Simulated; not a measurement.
Stress against strain in Ti

```yaml
crystal:
  lattice:
    - [2.95000, 0.00000, 0.00000]
    - [-1.47500, 2.55477, 0.00000]
    - [0.00000, 0.00000, 4.68600]
  atoms:
    - { symbol: Ti, position: [0.33333, 0.66667, 0.25000] }
    - { symbol: Ti, position: [0.66667, 0.33333, 0.75000] }
```

Atoms are numbered in the order listed.

The conventional cell has a = 2.950 Å, b = 2.950 Å, c = 4.686 Å, α = 90.00°, β = 90.00°, γ = 120.00°. Ti (atom 1) is surrounded by 12 Ti at 2.90 to 2.95 Å.

The geometry is COD entry 9008517, unchecked; take it as a test cell.

Theory: DFT, PBEsol, all-electron LAPW, scalar-relativistic.

The runs use a Γ-centred 13×13×7 k mesh, Fermi–Dirac smearing of 0.08 eV, basis error target 0.5 meV/atom, no spin polarisation.

The strain is applied along the Cartesian axes of the cell as listed (the other components stay zero). Fractional coordinates are held (clamped ions).

σ is the change of stress from the unstrained cell, whose pressure is -5.81 GPa (positive in compression); in σ tension is positive, so slopes are stress–strain coefficients at that pressure. In a metal the k mesh adds noise.

Only quantities that a quadratic follows smoothly over the whole series are listed; rougher ones are left out.

```
    εzz  σzz (GPa)  σxx (GPa)
-0.0300      -5.51      -2.11
-0.0200      -3.59      -1.36
-0.0100      -1.75      -0.66
 0.0000       0.00       0.00
 0.0200       3.19       1.22
 0.0300       4.64       1.78
```

(1) Fit the series and read off the stiffness at zero strain.

(2) One run, at εzz = 0.0100, is withheld. Predict its row.

Answers

(1) Least-squares fits y = p0 + p1 x + p2 x² to the rows give σzz (GPa): p1 = 169, p2 = -480; σxx (GPa): p1 = 64.7, p2 = -190. So C33 = 169 GPa and C13 = 65 GPa, for these axes.

(2) The fits give 1.64, 0.63; the run gave 1.65, 0.62.

Time and hardware: 7 timed runs behind this (inputs of 2 atoms) took 11 to 16 s of wall time each (median 15 s), on one thread of Arm Neoverse V1 or Intel Xeon 6975P-C (Granite Rapids). Launch command: `dft run input.yaml --threads 1 --pin off --max-ram 3072MiB --backend cpu --events-out ev --progress --plain --runs-dir out`. The hosts were shared, so the times are rough. The program was a development build.
